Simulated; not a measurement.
Cs2KCoF6:
```yaml
crystal:
  lattice:
    - [0.00000, 4.43625, 4.43625]
    - [4.43625, 0.00000, 4.43625]
    - [4.43625, 4.43625, 0.00000]
  atoms:
    - { symbol: K, position: [0.50000, 0.50000, 0.50000] }
    - { symbol: Cs, position: [0.25000, 0.25000, 0.25000] }
    - { symbol: Cs, position: [0.75000, 0.75000, 0.75000] }
    - { symbol: Co, position: [0.00000, 0.00000, 0.00000] }
    - { symbol: F, position: [0.20901, 0.79099, 0.20901] }
    - { symbol: F, position: [0.79099, 0.20901, 0.79099] }
    - { symbol: F, position: [0.20901, 0.79099, 0.79099] }
    - { symbol: F, position: [0.79099, 0.20901, 0.20901] }
    - { symbol: F, position: [0.20901, 0.20901, 0.79099] }
    - { symbol: F, position: [0.79099, 0.79099, 0.20901] }
```

Relaxed with r²SCAN. Special points in fractions of this cell's reciprocal vectors: Γ (0.000, 0.000, 0.000); X (0.500, 0.000, 0.500); U (0.625, 0.250, 0.625); K (0.375, 0.375, 0.750); L (0.500, 0.500, 0.500); W (0.500, 0.250, 0.750).

**Question.** List the band energies nearest the valence-band maximum at these points for r²SCAN in a plane-wave PAW code, run without spin polarisation (Co³⁺ held in the closed-shell, low-spin d⁶ state).

**Answer.** In eV from the valence-band maximum; about four levels below and three above (degenerate sets whole), none deeper than 8.9 eV; points with the same levels are listed once.

```json
[
 {"k": "Γ", "below": "-2.23 -2.23 -2.23 0.00 0.00 0.00", "above": "2.74 2.74 6.01"},
 {"k": "X", "below": "-2.24 -0.12 0.00 0.00", "above": "2.64 2.75 7.51"},
 {"k": "U", "below": "-2.25 -0.08 -0.02 -0.01", "above": "2.68 2.78 7.58"},
 {"k": "L", "below": "-2.29 -2.29 -0.05 -0.01 -0.01", "above": "2.82 2.82 7.55"},
 {"k": "W", "below": "-2.28 -2.28 -0.06 -0.06 0.00", "above": "2.67 2.79 7.57 7.57"}
]
```

Space group Fm-3m. The workflow started from a Materials Project entry (that database holds measured and hypothetical structures alike); the Crystallography Open Database copy checked does not list it. Whether it is the stable phase at ambient conditions was not checked. Symmetry was held in the r²SCAN relaxation; whether a distortion lowers the energy is not shown. The run is not spin-polarised, which forces Co³⁺ into low spin. Octahedral CoF₆³⁻ is known as a high-spin ion, so these levels and their gap are those of a model state, not of the expected magnetic ground state. No Hubbard U is applied. Scalar-relativistic: spin–orbit coupling is off unless named, which matters more the heavier the elements.

Potentials: the later of the program's two PAW sets.
